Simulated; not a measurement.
Polymorphs of CaO, each relaxed with DFT-r²SCAN with PAW potentials:

A: P6_3/mmc
a = b = 3.981 Å, c = 4.770 Å, α = β = 90.00°, γ = 120.00°

| atom | site | symmetry | x | y | z |
|---|---|---|---|---|---|
| Ca | 2d | -6m2 | 0.6667 | 0.3333 | 0.2500 |
| O | 2c | -6m2 | 0.3333 | 0.6667 | 0.2500 |

B: rock salt (Fm-3m)
a = b = c = 4.7949 Å, α = β = γ = 90.00°

```tsv
atom	site	symmetry	x	y	z
Ca	4a	m-3m	0.0000	0.0000	0.0000
O	4b	m-3m	0.5000	0.5000	0.5000
```

C: zinc blende (F-43m)
a = b = c = 5.213 Å, α = β = γ = 90.00°

```csv
atom,site,symmetry,x,y,z
Ca,4a,-43m,0.0000,0.0000,0.0000
O,4d,-43m,0.7500,0.7500,0.7500
```

Rank these by energy per atom at 0 K (lowest first), as r²SCAN gives it.

B (+0 meV/atom), A (+101 meV/atom), C (+249 meV/atom)

Give each one's gap.

A 3.63 eV; B 4.20 eV; C 3.76 eV.

Typed or built starts: A; C. Not the usual ambient phase: A; C. All cells were relaxed under the symmetry of their starts (and spin orders); stability against distortions was not tested throughout.

Energies hold the estimated change up to a 700 eV cutoff; steps of a few meV lie near the error of the meshes.

Potentials: the later of the program's two PAW sets.
